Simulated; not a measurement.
## Two-dimensional GaInZnO₄, first-principles data

GaInZnO4:
```yaml
crystal:
  lattice:
    - [3.24135, 0.00000, 0.00000]
    - [-1.62067, 2.80709, 0.00000]
    - [0.00000, 0.00000, 40.00000]
  atoms:
    - { symbol: O, position: [0.00000, 0.00000, 0.58669] }
    - { symbol: Ga, position: [0.33333, 0.66667, 0.42622] }
    - { symbol: O, position: [0.33333, 0.66667, 0.47161] }
    - { symbol: Zn, position: [0.66667, 0.33333, 0.58271] }
    - { symbol: O, position: [0.66667, 0.33333, 0.52670] }
    - { symbol: In, position: [0.00000, 0.00000, 0.50423] }
    - { symbol: O, position: [0.00000, 0.00000, 0.41331] }
```
The layer is periodic in x and y and isolated along z.

Method: r²SCAN+D4 (plane waves, PAW). Lattice and atoms are relaxed at this level; other levels are named.

### Structure

```
Item                                         Value
-------------------------------------  -----------
In-plane lattice                       a = 3.241 Å
Distance between the outermost nuclei       6.94 Å
```

### Electronic structure

```
Item                                                                                          Value
-----------------------------------------  --------------------------------------------------------
Electronic character                                                                       metallic
Work function                              6.21 from the upper, 3.74 eV from the lower vacuum level
Step of the vacuum level across the layer                                                   2.47 eV
Gap with spin–orbit coupling                                                                   none
```

Space group P3m1 (InGaZnO4 single slab-type). The layer was typed in or built on a layer type; whether it exists free-standing was not checked. The cell was relaxed with r²SCAN+D4 under the symmetry of its start; whether a distortion lowers the energy is not shown. Spin–orbit coupling is left out wherever it is not named.

Potentials: the later of the program's two PAW sets.
